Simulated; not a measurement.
Infrared lines of transverse zone-centre modes from plane-wave PAW PBEsol:

ω (cm⁻¹): 165 (w), 182 (vw), 185 (w), 189 (vs), 195 (s), 244 (vs), 264 (m)

Problem. Which compound is it?
A. AlGa3As4, P-4m2 (Pearson symbol tP8)
B. AlZnInO4, R3m (Pearson symbol hR7)
C. ZnCu, Fd-3m (Cu on 8b, Zn on 8a)
D. Zn4Te3S, P-4m2 (Pearson symbol tP8)

Solution. D, Zn4Te3S, P-4m2 (Pearson symbol tP8)

The start of the workflow was typed in or built on a structure type; neither database checked (COD, Materials Project) lists it. Its standing as an ambient phase is unchecked. The PBEsol relaxation kept the symmetry of its start; whether a distortion lowers the energy is not shown. Scalar-relativistic: spin–orbit coupling is off unless named, which matters more the heavier the elements.

Potentials: the earlier of the program's two PAW sets. The files were generated under PBE; for other functionals the program regenerates the frozen cores, and for LDA and PBEsol the local potential too.
